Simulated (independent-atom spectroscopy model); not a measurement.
Simulated ion backscattering from a thin film (Rutherford cross sections with L'Ecuyer screening, mean atomic weights, no energy loss or resonances); ideal resolution, and atoms about as light as the ion give no peak. Conditions: 0.2 MeV ¹H ions, scattering angle 150°.

Question: Which composition gives this spectrum?

```csv
energy (keV),relative intensity
158.1,10.3
169.8,9.7
188.5,100.0
```

In this model the signal per atom, relative to the largest, is 0.0770 for the peak at 158.1, 0.146 for the peak at 169.8, 1.00 for the peak at 188.5.

A. NaCu₆O₈
B. Na₇Cu₇O₁₃
C. Na₂Cu₃O₄
D. NaCu₂O₂

Answer: C. Assignments: 158.1 O, 169.8 Na, 188.5 Cu. Intensity over signal per atom gives O 10.3/0.0770 ≈ 130, Na 9.7/0.146 ≈ 67, Cu 100.0/1.00 ≈ 100, in the ratio 4 : 2 : 3.
